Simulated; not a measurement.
# Property card for Nd

Nd:
```yaml
crystal:
  lattice:
    - [1.62214, 0.93654, 7.84296]
    - [-1.62214, 0.93654, 7.84296]
    - [0.00000, -1.87309, 7.84296]
  atoms:
    - { symbol: Nd, position: [0.00000, 0.00000, 0.00000] }
    - { symbol: Nd, position: [0.77668, 0.77668, 0.77668] }
    - { symbol: Nd, position: [0.22332, 0.22332, 0.22332] }
```

Space group R-3m (No. 166), 9R (Sm type); conventional cell a = b = 3.2443 Å, c = 23.5289 Å, α = β = 90.00°, γ = 120.00°.

Method: the unnamed program at the LDA level (PAW). Geometry: relaxed at this level of theory. Other levels are named where they apply.

Cell and energy:

```json
{
  "volume_per_atom": "23.83 Å³",
  "density": "10.05 g/cm³"
}
```

Electronic structure:

```json
{
 "electronic_character": "metallic (no gap)",
 "Density of states at the Fermi level": "6.9 states/eV per atom (mean over ±0.08 eV)"
}
```

Magnetism:

```json
{
 "magnetic_order": "ferromagnetic",
 "net_moment": "3.61 μB per atom"
}
```

The workflow started from a Materials Project entry (that database holds measured and hypothetical structures alike); the Crystallography Open Database copy checked does not list it. It is not the phase usual at ambient conditions (space group No. 194). The LDA relaxation kept the symmetry of its start; its stability against distortions is not shown here. The run started spin-polarised and ended ferromagnetic, the only order run, not a proven ground state. The 4f shell is in the valence, and the state reached may lie above the lowest one. No Hubbard U is applied, so LDA treats the 4f electrons as bonding band states at the Fermi level, whereas in real Nd they are localised; the volume here is therefore far too small and the density far too high. Axis ratios of metals converge slowly with the k-mesh, so a and c are less sure than the volume. Spin–orbit coupling is left out wherever it is not named.

Potentials: the later of the program's two PAW sets.
